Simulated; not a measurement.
Input and command of a calculation (plane waves; scalar-relativistic PAW potentials unless the input names others):

```yaml
crystal:
  lattice:
    - [-1.7159502752, 1.7006538074, 2.6042103291]
    - [1.6766812989, -1.6004778474, 2.5126775317]
    - [1.7525765454, 1.6371041176, -2.5384540091]
  atoms:
    - { symbol: Zr, position: [0.0241076018, 0.0331592032, 0.0325383172] }
    - { symbol: H, position: [0.7258923982, 0.2168407968, 0.4674616828] }
basis:
  ecutrho_ratio: 9
kpoints:
  mp_grid: { grid: [14, 14, 16] }
hamiltonian:
  xc: pbe
scf:
  occupations: { method: gaussian, width: 0.1 }
output:
  forces: true
  eigenvalues: true
  stress: true
```

```bash
dft run input.yaml --threads 1 --pin off --max-ram 1331MiB --backend cpu --events-out ev --progress --plain --runs-dir out
```

Abridged log:
```
Pseudopotentials: kind: paw
Pseudopotential: Zr, paw, valence charge 12, recommended cutoff 420 eV (normal)
Pseudopotential: H, paw, valence charge 1, recommended cutoff 420 eV (normal)
Functional definition: PBE
Crystal: 2 atoms, lattice volume = 29.268 Å³
Basis set: ecut = 420 eV, 565 PW (Γ), exchange–correlation on 72×72×72 points (8 copies of the dense FFT grid, shifted against one another)
Bands: 11, of which v1, the nominal top of the filled ones, is band 7 counted from 1 (6 counted from 0)
Symmetry: 1 space group operations
Space group: P1 (ITA 1), of the structure as read, at distance tolerance 3.1e-5 Å
k-points: 1572 of 3136 (time reversal used)
Initial density: superposition of atomic densities (neutral atoms: chi_scale 0, normalization atom), corrected by the library's trained network
Initial wavefunctions: pseudopotential atomic-orbital guess
Functional: x = pbe(κ = 0.804, μ = 0.21951497), c = pbe(β = 0.06672455)
SCF iter   1: F=—  HF=-4200.233681 eV  |F-HF|=—  |Δ(HF+E_count)|=         —  Δρ=4.17e-3  dr2=4.85e-3  ethr=1.77e-3  ⟨swp⟩=5.0  Hψ=92414  notcnv=0
SCF iter   2: F=—  HF=-4200.232682 eV  |F-HF|=—  |Δ(HF+E_count)|=   9.99e-4  Δρ=2.64e-3  dr2=2.18e-3  ethr=3.73e-5  ⟨swp⟩=1.0  Hψ=29909  notcnv=0
SCF iter   3: F=—  HF=-4200.232359 eV  |F-HF|=—  |Δ(HF+E_count)|=   3.23e-4  Δρ=7.59e-4  dr2=1.54e-4  ethr=1.68e-5  ⟨swp⟩=2.0  Hψ=20943  notcnv=0
SCF iter   4: F=—  HF=-4200.232303 eV  |F-HF|=—  |Δ(HF+E_count)|=   5.59e-5  Δρ=2.23e-4  dr2=1.03e-5  ethr=1.18e-6  ⟨swp⟩=2.1  Hψ=20776  notcnv=0
SCF iter   5: F=—  HF=-4200.232303 eV  |F-HF|=—  |Δ(HF+E_count)|=   5.56e-7  Δρ=6.95e-5  dr2=1.58e-6  ethr=7.91e-8  ⟨swp⟩=2.0  Hψ=20973  notcnv=0
SCF iter   6: F=—  HF=-4200.232303 eV  |F-HF|=—  |Δ(HF+E_count)|=   6.11e-7  Δρ=1.90e-5  dr2=1.16e-7  ethr=1.21e-8  ⟨swp⟩=2.0  Hψ=18915  notcnv=0
SCF iter   7: F=-4200.232303 eV  HF=-4200.232303 eV  |F-HF|=2.72e-9  |Δ(HF+E_count)|=   4.77e-8  Δρ=3.48e-6  dr2=4.03e-9  ethr=7.69e-10  ⟨swp⟩=4.4  Hψ=51061  notcnv=0
SCF 1 converged in 7 iterations: F = -4200.232303 eV  dr2 = 4.03e-9
SCF converged after 7 iterations
Free energy (F): -4200.232303 eV
Harris-Foulkes:  -4200.232303 eV  (|F-HF|=2.72e-9)
Internal energy: -4200.224396 eV  (E = F + TS)
E sigma→0 (E₀):  -4200.228349 eV
Entropy (-TS):   -0.007906 eV (-3.953 meV/atom)
Fermi energy:    10.961551 eV
--- Forces (eV/Å), atoms counted from 1 ---
  atom   1  Zr    -0.24639619    -0.25212707    -0.49462788
  atom   2  H      0.24639332     0.25212351     0.49463668
--- Stress (GPa, compression-positive) ---
      -11.326217      -0.237821      -0.157663
       -0.237821      -3.296513      -1.027133
       -0.157663      -1.027133      -8.013325
  P = ⅓ Tr σ = -7.5454 GPa (-75.454 kbar)
```

Apart from outputs and empty bands, the input differs from a reference run on usual settings in basis.ecutrho_ratio: not typed → 9; basis.ecutwfc: 420 → not typed. The reference, at the same geometry (not necessarily relaxed), gave pressure -7.55 GPa, largest force 0.607 eV/Å, no gap on the mesh. This run converged in 7 SCF iterations (reference: 7) with an energy at zero smearing within 0.01 meV/atom of the reference's, pressure -7.55 GPa, largest force 0.607 eV/Å, no gap on the mesh.

Run times: two timed runs behind this (inputs of 2 atoms) took 20 s of wall time each, on one thread (processor not recorded). Of these: PBE single point, 20 s. The program was a development build.
